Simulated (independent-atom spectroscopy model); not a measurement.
Photoelectron survey of Sm₂MnNiO₆

Material: Sm₂MnNiO₆, density 7.297 g/cm³ (from a DFT-relaxed cell). Simulated without chemical shifts from Dirac-Slater cross sections, dipole angular factors and TPP-2M paths; analyser transmission is flat. The TPP-2M gap parameter is set to 0, which shortens the paths if the solid is an insulator. At this photon energy non-dipole terms are ignored and TPP-2M is extrapolated. Listed are full shells bound by more than 14 eV, with kinetic energy above 150 eV and area above 1 % of the strongest (a doublet is listed only if both partners pass the cuts on binding and kinetic energy, and then whole if its stronger partner passes 1 %); Auger lines and the 2s levels of N, O and F are left out, and shallow levels are bands in real solids.

Input settings:

```yaml
task: "xps"
elements: ["Sm", "Mn", "Ni", "O"]
counts: [2, 1, 1, 6]
density: 7.297   # g/cm^3
photon_energy: 2984.3   # eV
source_analyser_angle: 54.7   # deg
valence_electrons: 71
tpp_gap_parameter: 0.0   # eV
```

Conditions: photon energy 2984.3 eV, 54.7° between source and analyser.

| binding energy (eV) | assignment | relative intensity |
| --- | --- | --- |
| 21.3 | Sm 5p | 5.0 |
| 37.4 | Sm 5s | 1.9 |
| 47.2 | Mn 3p | 2.5 |
| 66.2 | Ni 3p3/2 | 2.7 |
| 68.0 | Ni 3p1/2 | 1.4 |
| 82.3 | Mn 3s | 1.9 |
| 110.8 | Ni 3s | 2.6 |
| 129.0 | Sm 4d | 37.2 |
| 247.4 | Sm 4p3/2 | 22.5 |
| 265.6 | Sm 4p1/2 | 11.6 |
| 347.2 | Sm 4s | 9.7 |
| 532.0 | O 1s | 25.6 |
| 638.7 | Mn 2p3/2 | 11.8 |
| 649.9 | Mn 2p1/2 | 6.2 |
| 769.1 | Mn 2s | 10.7 |
| 852.7 | Ni 2p3/2 | 18.5 |
| 870.0 | Ni 2p1/2 | 9.7 |
| 1008.6 | Ni 2s | 12.9 |
| 1083.4 | Sm 3d5/2 | 100.0 |
| 1110.9 | Sm 3d3/2 | 70.3 |
| 1419.8 | Sm 3p3/2 | 66.3 |
| 1541.0 | Sm 3p1/2 | 31.1 |
| 1723.0 | Sm 3s | 20.2 |

Q: How do the shares of the listed intensity compare with the atomic fractions?

A: Sm: 77.9 % of the intensity, 20.0 % of the atoms; Ni: 9.9 % of the intensity, 10.0 % of the atoms; Mn: 6.9 % of the intensity, 10.0 % of the atoms; O: 5.3 % of the intensity, 60.0 % of the atoms. Subshell cross sections and mean free paths differ from peak to peak.
